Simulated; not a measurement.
**BW₂, first-principles data**

BW2:
```xyz
6
Lattice="3.4583 0.0000 0.0000 0.0000 3.4583 0.0000 0.0000 0.0000 6.3633" Properties=species:S:1:pos:R:3 pbc="T T T"
W      0.0000     0.0000     0.0000
W      1.7291     1.7291     0.0000
W      1.7291     0.0000     2.2896
W      0.0000     1.7291     4.0737
B      1.7291     0.0000     4.5922
B      0.0000     1.7291     1.7711
```

Space group P4/nmm (No. 129); conventional cell a = b = 3.458 Å, c = 6.363 Å, α = β = γ = 90.00°.

Method: the unnamed program at the PBEsol level (PAW). The cell and atoms are relaxed at this level. Other levels are named where they apply.

**Cell and energy**

```yaml
volume_per_atom: 12.68 Å³
density: 16.52 g/cm³
Formation energy from the elements (no fitted shifts): 0.22 eV/atom
```

**Electronic structure**

```yaml
electronic_character: metallic (no gap)
Density of states at the Fermi level: 0.51 states/eV per atom (mean over ±0.08 eV)
Gap with spin–orbit coupling: none (metallic)
```

**Mechanics**

```yaml
Bulk modulus (Birch–Murnaghan fit): 310 GPa
Pressure derivative B′: 4.2
```

**Phonons**

```yaml
highest_zone_centre_frequency: 566 cm⁻¹
zone_centre_stability: no imaginary mode at Γ
```

The cell is a constructed one: a structure type filled with these elements; neither database checked (COD, Materials Project) lists it. COD files the formula under space group No. 140. Its standing as an ambient phase is unchecked. Symmetry was held in the PBEsol relaxation. No spin polarisation was allowed. As this level gives no gap, phonon frequencies hold no LO–TO term and depend on the k-mesh and smearing (Fermi–Dirac, 0.1 eV here). The references are the lowest solids computed at this level, not always the standard phases. Scalar-relativistic: spin–orbit coupling is off unless named, which matters more the heavier the elements.

Potentials: the earlier of the program's two PAW sets. The files were generated under PBE; for other functionals the program regenerates the frozen cores, and for LDA and PBEsol the local potential too.
